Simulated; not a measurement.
MgS (rock salt): values from a third-order Birch-Murnaghan fit to a volume scan beside measured ones. Computed values: PBE (plane waves to 420 eV, PAW, scalar-relativistic). MgS was relaxed with its symmetry unable to fall. The relaxation of MgS began in P3_121 and ended in this group.

```json
[
 {"quantity": "Lattice constant a (Å)", "reference": "5.188", "kind": "measured, corrected to the static lattice"},
 {"quantity": "Bulk modulus B₀ (GPa)", "reference": "81", "kind": "measured, corrected to the static lattice"}
]
```

References as given in: Tamar Goldzak, Xiao Wang, Hong-Zhou Ye et al., The Journal of Chemical Physics (2022), arXiv:2208.04865.

Task: Estimate the PBE values and the sign and size of each difference.

Result: 
```json
[
 {"quantity": "Lattice constant a (Å)", "PBE": "5.230", "difference": "+0.8 %"},
 {"quantity": "Bulk modulus B₀ (GPa)", "PBE": "73.9", "difference": "-8.7 %"}
]
```

PBE overestimates the lattice constant a by 0.8 %. PBE underestimates the bulk modulus B₀ by 8.7 %.

(A scan under strain: stresses follow from slopes of the energy per volume, elastic moduli from its curvatures.)
